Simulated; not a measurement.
Simulated powder pattern, Fe Kα, λ = 1.93735 Å (kinematic, ideal powder, no thermal factors, no anomalous dispersion; the 30 strongest lines at most, above 1 %, up to 2θ = 90°):

| 2θ (°) | d (Å) | I/Imax (%) |
|---|---|---|
| 34.67 | 3.251 | 100 |
| 40.24 | 2.816 | 45 |
| 58.22 | 1.991 | 38 |
| 69.57 | 1.698 | 42 |
| 73.15 | 1.626 | 11 |
| 86.95 | 1.408 | 6.8 |

The pattern belongs to a structure relaxed with HSE06 in a plane-wave PAW code.

Q: Pick the material that matches.
A. ZnS, zinc blende
B. BeTe, zinc blende
C. BP, zinc blende
D. SiC, zinc blende

A: B, BeTe, zinc blende

Q: Give the lattice parameters.

A: a = 5.631 Å.

Space group F-43m (zinc blende). The HSE06 relaxation kept the symmetry of its start. Scalar-relativistic: spin–orbit coupling is off unless named, which matters more the heavier the elements.

Potentials: the earlier of the program's two PAW sets.
